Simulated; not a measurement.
# How far is this Cs3Ga from the hull?

The calculation used DFT PBE, scalar-relativistic, plane waves, PAW. All cells share a 420 eV cutoff and Γ-centred k meshes spaced at most about 0.3 Å⁻¹ (about 0.25 or finer for metals, 2π included). No spin polarisation.

Formation energies are uncorrected and refer to the elements' standard structures at the same level.

All energies are static (0 K, no zero-point motion).

The competitors are the elements and 3 reference phases of this chemical system (from databases or known types: Cs8Ga11, CsGa3, CsGa7), relaxed at the same level; other known phases may be missing.

The candidate was reached from: close-packed layers stacked ABAC.

```
CELL_PARAMETERS angstrom
5.43506 0.00000 0.00000
-2.71753 4.70690 0.00000
0.00000 0.00000 13.37592
ATOMIC_POSITIONS crystal
Cs 0.33333 0.66667 0.16263
Cs 0.00000 0.00000 0.50000
Cs 0.66667 0.33333 0.83737
Ga 0.00000 0.00000 0.00000
```

The lowest competing mixture at this composition:

```csv
phase,space group,source,share of atoms,ΔE_f (eV/atom)
Cs,-,element,0.5682,-0.0025
Cs8Ga11,R-3c (No. 167),Materials Project,0.4318,-0.162
```

The lowest database cell of Cs (-0.0025) lies slightly below the reference, hence the non-zero entry.

**Question.** What are the hull's energy here, the candidate's formation energy and its margin?

**Answer.** The hull lies at -0.071 eV/atom, the weighted sum of the last column. The candidate has 0.212 eV/atom, which is 0.28 eV/atom above it. The candidate matches no cell in the subsets of the Crystallography Open Database and the Materials Project at hand. The margin is far too high for a likely synthesis.
